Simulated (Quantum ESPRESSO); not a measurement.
Space group P3m1 (No. 156); a = b = 3.1467 Å, c = 5.0982 Å, α = β = 90.00°, γ = 120.00°

| atom | site | symmetry | x | y | z |
|---|---|---|---|---|---|
| N | 1a | 3m. | 0.0000 | 0.0000 | 0.1125 |
| N | 1b | 3m. | 0.3333 | 0.6667 | 0.6271 |
| Al | 1b | 3m. | 0.3333 | 0.6667 | 0.9995 |
| Ga | 1a | 3m. | 0.0000 | 0.0000 | 0.4972 |

Cell and atoms were relaxed with PBEsol from Materials Project entry mp-1228894, within its symmetry.

Question: What does PBE (stringent potentials; pw.x of Quantum ESPRESSO, ONCV potentials, scalar-relativistic) give for the electronic structure near the Fermi level?

Answer: The PBE gap is direct, 2.90 eV at Γ. Spin-orbit splittings are left out.

The structure is a Materials Project entry; no match was found in the copy of COD used, and its stability was not checked.
